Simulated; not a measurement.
Mn₃ZnN (anti-perovskite, space group No. 221), plane-wave PAW r²SCAN, all energies at zero smearing, with the estimated change up to a 700 eV cutoff added, with one set of potentials and settings (totals compare only within such a set). Cell of 5 atoms (3 Mn, 1 Zn, 1 N): -15424.305 eV.

```tsv
element	reference phase	E (eV/atom)
Mn	Cmcm, 4 atoms in the cell, spin-polarised	-3904.0010
Zn	P6_3/mmc, 2 atoms in the cell	-3325.6729
N	Pa-3, 8 atoms in the cell	-384.8315
```

Formation energy per atom, worked out: (-15424.305 − 3×(-3904.0010) − 1×(-3325.6729) − 1×(-384.8315))/5 = -0.359 eV/atom (-35 kJ per mol of atoms), at 0 K, without zero-point energy or fitted corrections.

Space group Pm-3m (anti-perovskite). The workflow started from an entry of the Crystallography Open Database (COD). Whether it is the stable phase at ambient conditions was not checked. Symmetry was held in the r²SCAN relaxation; its stability against distortions is not shown here. Magnetic state: ferromagnetic, the only order run, not a proven ground state. Other orbital occupations within this spin state were not tried. No Hubbard U is applied. The references are the lowest solids computed at this level, not always the standard phases (solids in place of the gases). The manganese reference at this level is an antiferromagnetic Cmcm phase, not α-Mn (plain r²SCAN puts it about 0.13 eV/atom below the α-Mn state found).

Potentials: the later of the program's two PAW sets.
